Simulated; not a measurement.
Te₂Pt in space group P-3m1 (No. 164; Te on 2d, Pt on 1a) under volume change, the unnamed program at the PBE+D3(BJ) level (PAW), shape and atoms relaxed at each volume.

```json
[
 {"V (Å³/atom)": "21.966", "E − E(relaxed) (meV/atom)": "54.1", "P (GPa)": "8.96"},
 {"V (Å³/atom)": "22.690", "E − E(relaxed) (meV/atom)": "22.2", "P (GPa)": "5.29"},
 {"V (Å³/atom)": "23.414", "E − E(relaxed) (meV/atom)": "5.1", "P (GPa)": "2.36"},
 {"V (Å³/atom)": "24.138", "E − E(relaxed) (meV/atom)": "0.0", "P (GPa)": "0.00"},
 {"V (Å³/atom)": "24.862", "E − E(relaxed) (meV/atom)": "4.0", "P (GPa)": "-1.67"},
 {"V (Å³/atom)": "25.586", "E − E(relaxed) (meV/atom)": "14.5", "P (GPa)": "-2.86"},
 {"V (Å³/atom)": "26.310", "E − E(relaxed) (meV/atom)": "29.5", "P (GPa)": "-3.69"}
]
```

Q: What does a third-order Birch–Murnaghan fit give for V₀, B₀ and B′?

A: V₀ = 24.16 Å³/atom, B₀ = 63.9 GPa, B′ = 8.5.

Symmetry was held in the PBE+D3(BJ) relaxation. No spin polarisation was allowed. Spin–orbit coupling is left out wherever it is not named.

Potentials: the earlier of the program's two PAW sets.
